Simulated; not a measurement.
## How well does r²SCAN gap foretell HSE06 gap?

Computed values for 7 crystals follow; one value of HSE06 gap is withheld.

Methods, by column: the r²SCAN gap: r²SCAN, on the r²SCAN cell; the HSE06 gap: HSE06, on the r²SCAN cell.

Runs started from generated or typed cells of the structure named: GaAs. No claim is made that these are known or stable phases: TiO2 (C2/m, mS24); ZnS (P3m1, hP16). Spin–orbit coupling is left out unless named; in separate runs it moves the gap by GaAs −0.10 eV (r²SCAN); it moves the gap of BaF2, SrCl2, SrF2, CdF2 by under 0.05 eV.

| crystal | r²SCAN gap (eV) | HSE06 gap (eV) |
|---|---|---|
| BaF2 (fluorite) | 7.41 | 8.76 |
| SrCl2 (fluorite) | 5.94 | 6.59 |
| SrF2 (fluorite) | 7.60 | 9.02 |
| CdF2 (fluorite) | 3.79 | 5.21 |
| TiO2 (C2/m, mS24) | 3.20 | … |
| ZnS (P3m1, hP16) | 2.72 | 3.39 |
| GaAs (zinc blende) | 0.96 | 1.36 |

Fit HSE06 gap = c + k × r²SCAN gap by least squares to the 6 complete rows, with the units of the table, and predict the withheld value.

Means: x̄ = 4.737, ȳ = 5.722. Sums of products about the means: Sxx = 36.02, Sxy = 40.27. Slope k = 40.27/36.02 = 1.12; intercept c = 5.722 − (1.12) × 4.737 = 0.417; r² = 0.99. For TiO2 (C2/m, mS24), x = 3.2, so y = 0.417 + (1.12) × 3.2 = 4.001, or 4.00 eV.

Against the calculation: The calculation gives 4.38 eV, 9 % above the estimate. The fitted rows scatter by 0.38 eV (standard error of the fit), so this miss is up to twice the scatter; the row farthest from the line is CdF2. The usual reason for the trend: both levels see the same bonding; the dearer one adds an opening that grows slowly with the gap. The line is a summary of these rows, no law.

Where several phases of a formula are at hand, those over 0.1 eV/atom above the lowest were not drawn (by r²SCAN where it compared them, else by the largest value; a layered or molecular lowest phase counts only with a dispersion term); other phases could lie lower still. Crystals of Pb, Bi, Tl or Hg, those whose gap spin–orbit coupling moves by over 0.3 eV, and those of Te, I or Sb with no such test at hand were not drawn. The rows are a sample with a lean to familiar crystals, kept because the fitted rows follow a line with r² over 0.75 in the expected sense, which many samples do not; the withheld row is never an end of the range. Limits of the draw: first gap over 0.2 eV; no magnets, V to Ni, Ru, Rh, Os or Ir; no unfamiliar magnets, and cubic perovskites only if shown or known to be stable. As a rule kept out of such tables: 4f compounds, open-shell compounds run without a Hubbard term, cells found unstable in the tests at hand, cells close to a higher symmetry, and runs set to a pressure or over 12 % in volume from the crystal's fullest run.
